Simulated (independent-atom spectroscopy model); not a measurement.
**La₃AgGeS₇: photoelectron survey**

Material: La₃AgGeS₇, density 4.825 g/cm³ (from a DFT-relaxed cell). Simulated without chemical shifts from Dirac-Slater cross sections, dipole angular factors and TPP-2M paths; analyser transmission is flat. The TPP-2M gap parameter is set to 0, which shortens the paths if the solid is an insulator. Listed are full shells bound by more than 14 eV, with kinetic energy above 150 eV and area above 1 % of the strongest (a doublet is listed only if both partners pass the cuts on binding and kinetic energy, and then whole if its stronger partner passes 1 %); Auger lines and the 2s levels of N, O and F are left out, and shallow levels are bands in real solids.

Conditions: photon energy 1486.7 eV, 45° between source and analyser.

```
binding energy (eV)  assignment  relative intensity
               16.8    La 5p3/2                 2.8
               19.3    La 5p1/2                 1.4
               29.2    Ge 3d5/2                 1.9
               29.8    Ge 3d3/2                 1.3
               34.3       La 5s                 1.4
               58.3    Ag 4p3/2                 2.7
               63.7    Ag 4p1/2                 1.4
               97.0       Ag 4s                 1.2
              102.5    La 4d5/2                23.7
              105.3    La 4d3/2                16.4
              120.8    Ge 3p3/2                 4.7
              124.9    Ge 3p1/2                 2.5
              162.5     S 2p3/2                15.8
              163.6     S 2p1/2                 8.1
              180.1       Ge 3s                 2.2
              196.0    La 4p3/2                16.1
              205.8    La 4p1/2                 7.8
              230.9        S 2s                17.5
              274.7       La 4s                 6.0
              368.3    Ag 3d5/2                18.8
              374.0    Ag 3d3/2                12.9
              573.0    Ag 3p3/2                11.8
              603.8    Ag 3p1/2                 5.8
              719.0       Ag 3s                 3.6
              836.0    La 3d5/2               100.0
              853.0    La 3d3/2                68.2
             1128.0    La 3p3/2                28.9
             1209.0    La 3p1/2                11.3
             1217.0    Ge 2p3/2                15.6
             1248.1    Ge 2p1/2                 7.5
```

Task: How do the shares of the listed intensity compare with the atomic fractions?

Result: La: 67.7 % of the intensity, 25.0 % of the atoms; Ag: 13.9 % of the intensity, 8.3 % of the atoms; S: 9.9 % of the intensity, 58.3 % of the atoms; Ge: 8.5 % of the intensity, 8.3 % of the atoms. Subshell cross sections and mean free paths differ from peak to peak.
